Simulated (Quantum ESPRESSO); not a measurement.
# RbPbCl3: field gradients at the nuclei

```
CELL_PARAMETERS angstrom
      5.72308     0.00000     0.00000
      0.00000     5.72308     0.00000
      0.00000     0.00000     5.72308
ATOMIC_POSITIONS crystal
  Rb 0.50000 0.50000 0.50000
  Pb 0.00000 0.00000 0.00000
  Cl 0.50000 0.00000 0.00000
  Cl 0.00000 0.50000 0.00000
  Cl 0.00000 0.00000 0.50000
```
The geometry is a computed Materials Project entry, not a measured one. It is RbPbCl3 in Pm-3m; whether this form has been observed was not checked. Stability against distortions was not tested.

Convention: |Vzz| is the largest principal value, η_Q = (Vxx − Vyy)/Vzz, |C_Q| = |eQVzz/h|. Cores are frozen. Against all-electron runs on small test molecules, this scheme's |Vzz| missed by −3 to −9 % on Cl.

Quadrupole moments taken as inputs (sizes, barn, from the tables of PySCF and pymatgen): ⁸⁵Rb 0.276, ³⁵Cl 0.0817.

Q: What do the calculations give at each independent site (field gradients by a PBE PAW density (pw.x of a modified build of Quantum ESPRESSO, JTH datasets) with the all-electron reconstruction of Petrilli and co-workers, 25 Ha, k-mesh 4×4×4 through Γ)?

A: 
```tsv
site	site symmetry	Vzz (a.u.)	η_Q	∣C_Q∣ (MHz)
Rb (atom 1)	m-3m	0	–	0 (⁸⁵Rb)
Pb (atom 2)	m-3m	0	–	–
Cl (atoms 3, 4, 5)	4/mmm	0.867	0.00	16.6 (³⁵Cl)
```
